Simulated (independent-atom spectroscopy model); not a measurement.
Simulated: specular X-ray reflectivity by Parratt recursion with Névot-Croce roughness and Henke factors; no beam divergence or background; θ is the grazing angle of incidence, not 2θ. Photon energy 8047.8 eV (λ = 1.5406 Å).

Q: A film of WSe₂ lies on MgO (density 3.58 g/cm³, roughness 0.4 nm). What thickness, density and surface roughness give this curve?

(θ (°), log₁₀ R): (0.080, -0.01), (0.110, -0.02), (0.140, -0.02), (0.170, -0.03), (0.200, -0.03), (0.230, -0.04), (0.260, -0.05), (0.290, -0.07), (0.320, -0.09), (0.350, -0.15), (0.380, -0.44), (0.410, -0.71), (0.440, -1.12), (0.470, -1.31), (0.500, -1.23), (0.530, -1.81), (0.560, -1.78), (0.590, -1.61), (0.620, -2.00), (0.650, -2.41), (0.680, -2.01), (0.710, -2.07), (0.740, -2.61), (0.770, -2.64), (0.800, -2.31), (0.830, -2.45), (0.860, -3.04), (0.890, -2.91), (0.920, -2.60), (0.950, -2.75), (0.980, -3.36), (1.010, -3.21), (1.040, -2.88), (1.070, -3.00), (1.100, -3.59), (1.130, -3.54), (1.160, -3.15), (1.190, -3.21), (1.220, -3.75), (1.250, -3.90), (1.280, -3.42), (1.310, -3.41), (1.340, -3.86), (1.370, -4.27), (1.400, -3.71), (1.430, -3.61), (1.460, -3.95), (1.490, -4.61), (1.520, -4.02), (1.550, -3.81)

A: The curve was made with thickness 33.7 nm, density 8.23 g/cm³ and roughness 0.49 nm. In a fit the fringe spacing fixes the thickness, the fringe contrast, and the critical angle where the film's is the higher one, the density, and the decay at high angle the roughness. Three successive clear minima on this grid, from 1.25° to 1.49°, give λ/(2Δsin θ) ≈ 37 nm without a refraction correction.
